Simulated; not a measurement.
A: MgSc₃Ru₂ (space group P4/mmm), a = b = 3.2077 Å, c = 10.7418 Å, α = β = γ = 90.00°
B: SrTl2 (space group P6_3/mmc), a = b = 5.098 Å, c = 8.128 Å, α = β = 90.00°, γ = 120.00°
C: CoSn (CoSn type, space group P6/mmm), a = b = 5.218 Å, c = 4.172 Å, α = β = 90.00°, γ = 120.00°

Scan: energy over volume and axial ratio (atoms clamped). One method and one kind of scan serve all of them; meshes and ranges differ. All were relaxed with their symmetry unable to fall. CoSn is run without spin polarisation. MgSc3Ru2 is run without spin polarisation. Spin-orbit coupling is left out. This structure of MgSc3Ru2 comes from the Materials Project and wasn't matched to a measured cell, so whether it has been observed is unchecked.

Rank these by modulus against c/a change at fixed volume, (3/4V)·∂²E/∂(ln c/a)² (fitted) (lowest first), as PBEsol (plane waves to 420 eV, PAW, scalar-relativistic) gives it.

B (23 GPa), A (52 GPa), C (106 GPa)

(Under strain, the slope of the energy per volume gives the stress and its curvature an elastic modulus.)
